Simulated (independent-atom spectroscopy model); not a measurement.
## Photoelectron survey of TbSi

Material: TbSi, density 7.117 g/cm³ (from a DFT-relaxed cell). Simulated survey. Each area is atoms × Dirac-Hartree-Slater cross section × dipole angular factor (unpolarised light) × TPP-2M mean free path, with flat transmission and tabulated elemental binding energies, so there are no chemical shifts. The TPP-2M gap parameter is set to 0, which shortens the paths if the solid is an insulator. At this photon energy non-dipole terms are ignored and TPP-2M is extrapolated. Listed are full shells bound by more than 14 eV, with kinetic energy above 150 eV and area above 1 % of the strongest (a doublet is listed only if both partners pass the cuts on binding and kinetic energy, and then whole if its stronger partner passes 1 %); Auger lines and the 2s levels of N, O and F are left out, and shallow levels are bands in real solids.

Conditions: photon energy 9251.7 eV, 54.7° between source and analyser.

Peaks as binding energy (eV) (assignment, relative intensity): 22.6 (Tb 5p3/2, 1.7), 28.7 (Tb 5p1/2, 1.1), 45.6 (Tb 5s, 1.4), 149.7 (Si 2s, 1.3), 150.5 (Tb 4d, 9.2), 284.1 (Tb 4p3/2, 12.9), 322.4 (Tb 4p1/2, 7.7), 396.0 (Tb 4s, 8.4), 1241.1 (Tb 3d5/2, 24.5), 1276.9 (Tb 3d3/2, 18.3), 1611.0 (Tb 3p3/2, 52.7), 1768.0 (Tb 3p1/2, 30.6), 1839.0 (Si 1s, 16.8), 1968.0 (Tb 3s, 29.0), 7514.0 (Tb 2p3/2, 100.0), 8252.0 (Tb 2p1/2, 39.1), 8708.0 (Tb 2s, 15.2).
